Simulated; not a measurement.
## How far is this InGa3As2 from the hull?

Level of theory: DFT PBE, scalar-relativistic, plane waves, PAW. All cells share a 420 eV cutoff and Γ-centred k meshes spaced at most about 0.3 Å⁻¹ (about 0.25 or finer for metals, 2π included). No spin polarisation.

Energies over the elements count from the elements' standard structures at the same level, with no fitted energy shifts.

These are static total energies at zero pressure. The reference form of As is held partly by dispersion forces, which this level lacks.

The competitors are the elements and 9 reference phases of this chemical system (from databases or known types, among them Ga3As, GaAs, In2GaAs3, In3As, In3Ga, InAs, InGa, InGa3), relaxed at the same level; other known phases may be missing.

The candidate was reached from: Al3Ni2Pt type (P4/mmm).

```
CELL_PARAMETERS angstrom
3.32841 0.00000 0.00000
0.00000 3.32841 0.00000
0.00000 0.00000 11.29799
ATOMIC_POSITIONS crystal
In 0.00000 0.00000 0.00000
Ga 0.50000 0.50000 0.19330
Ga 0.50000 0.50000 0.50000
Ga 0.50000 0.50000 0.80670
As 0.00000 0.00000 0.33017
As 0.00000 0.00000 0.66983
```

Question: Into what would it decompose?

Answer: Its formation energy is 0.108 eV/atom. The lowest competing mixture at this composition is this:

```csv
phase,space group,source,share of atoms,ΔE_f (eV/atom)
In,-,element,0.1667,-0.0017
Ga,-,element,0.1667,-0.0013
GaAs,F-43m (No. 216),COD,0.6667,-0.352
```

The lowest database cells of In (-0.0017) and Ga (-0.0013) lie slightly below the reference, hence the non-zero entries.

The mixture lies at -0.235 eV/atom, and the candidate lies 0.34 eV/atom above it. The candidate matches no cell in the subsets of the Crystallography Open Database and the Materials Project at hand. The margin is far too high for a likely synthesis.
